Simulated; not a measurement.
According to PBE in a plane-wave PAW code, SiBi₂O₅ in the orthorhombic phase (Cmcm; Pearson symbol oS32) relaxes to a = 15.322 Å, b = 5.554 Å, c = 5.358 Å. Si has 4 nearest neighbours from 1.62 Å (tetrahedral); O on 8e has 4 nearest neighbours from 2.22 Å (tetrahedral). Its formation energy from the elements is -1.79 eV/atom, with no fitted shifts.

The Kohn–Sham gap is 2.76 eV (smallest direct gap 2.78 eV). Electrons at the band edge weigh 0.33, 0.33, 1.8 mₑ (principal values). The hole mass is 0.70, 2.2, 3.9 mₑ (principal values).

The bulk modulus is 91.4 GPa.

The start of the workflow was typed in or built on a structure type; neither database checked (COD, Materials Project) lists it. Whether it is the stable phase at ambient conditions was not checked. Symmetry was held in the PBE relaxation; whether a distortion lowers the energy is not shown. The references are the lowest solids computed at this level, not always the standard phases (solids in place of the gases). Scalar-relativistic: spin–orbit coupling is off unless named, which matters more the heavier the elements.

Potentials: the earlier of the program's two PAW sets.
